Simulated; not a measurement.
Problem. Name crystals whose computed values (PBEsol (plane waves, PAW)) fall in these windows: gap (eV) 0.42 to 0.57; B₀ by P(V) fit (GPa) 190 to 250.

Solution. 

| crystal | gap (eV) | B₀ by P(V) fit (GPa) |
|---|---|---|
| SiOs, P2_13 (Si on 4a, Os on 4a) | 0.49 | 233 |
| P2Ru, Pnnm (P on 4g, Ru on 2a) | 0.46 | 204 |
| GaN, rock salt | 0.54 | 232 |
Others may fit too.

Not the usual ambient phase: GaN, rock salt. Standing as an ambient phase not checked: SiOs, P2_13 (Si on 4a, Os on 4a); P2Ru, Pnnm (P on 4g, Ru on 2a). All cells were relaxed under the symmetry of their starts (and spin orders); stability against distortions was not tested throughout. Rows with no word on spin ran without spin polarisation. Spin–orbit coupling is left out wherever it is not named.

Potentials: the later of the program's two PAW sets.
